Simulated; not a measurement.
# Is this YAl₂F stable against decomposition?

Computed with DFT PBE, scalar-relativistic, plane waves, PAW. All cells share a 420 eV cutoff and Γ-centred k meshes spaced at most about 0.3 Å⁻¹ (about 0.25 or finer for metals, 2π included). No spin polarisation.

The zero of energy is the elements' standard structures at the same level (F₂ as a molecule); no fitted shifts are applied.

Temperature and zero-point effects are left out.

The competitors are the elements and 10 reference phases of this chemical system (from databases or known types, among them Y2Al, Y3Al, Y3Al2, Y5Al3, YAl, YAl2, YAl3, YF), relaxed at the same level; some compounds that the Crystallography Open Database lists aren't among them, so the margin is a lower bound.

The candidate was reached from: NaLi2N type (Cmmm).

```
Y Al F
1.0
     2.83329   -4.39546    0.00000
     2.83329    4.39546    0.00000
     0.00000    0.00000    4.27044
Y Al F
1 2 1
Direct
  0.50000 0.50000 0.50000
  0.85034 0.14966 0.50000
  0.14966 0.85034 0.50000
  0.50000 0.50000 0.00000
```

Task: Into what would it decompose?

Result: Its formation energy is -0.870 eV/atom. The lowest competing mixture at this composition is this:

| phase | space group | source | share of atoms | ΔE_f (eV/atom) |
| --- | --- | --- | --- | --- |
| YAl3 | P6_3/mmc (No. 194) | Materials Project | 0.6667 | -0.443 |
| YF3 | Pnma (No. 62) | COD | 0.3333 | -4.114 |

The mixture lies at -1.667 eV/atom, and the candidate lies at least 0.80 eV/atom above it. The candidate matches no cell in the subsets of the Crystallography Open Database and the Materials Project at hand. A phase this far over the hull is unlikely to be made.
